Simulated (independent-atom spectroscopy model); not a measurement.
Simulated ion backscattering from a thin film (Rutherford cross sections with L'Ecuyer screening, mean atomic weights, no energy loss or resonances); ideal resolution, and atoms about as light as the ion give no peak. Conditions: 1 MeV ⁴He ions, scattering angle 170°.

**Question.** Which composition gives this spectrum?

```tsv
energy (keV)	relative intensity
796	97.8
901	100.0
```

In this model the signal per atom, relative to the largest, is 0.245 for the peak at 796, 1.00 for the peak at 901.

A. EuGa₂
B. EuGa₄
C. Eu₃Ga₅
D. Eu₅Ga₃

**Answer.** B. Assignments: 796 Ga, 901 Eu. Intensity over signal per atom gives Ga 97.8/0.245 ≈ 400, Eu 100.0/1.00 ≈ 100, in the ratio 4 : 1.
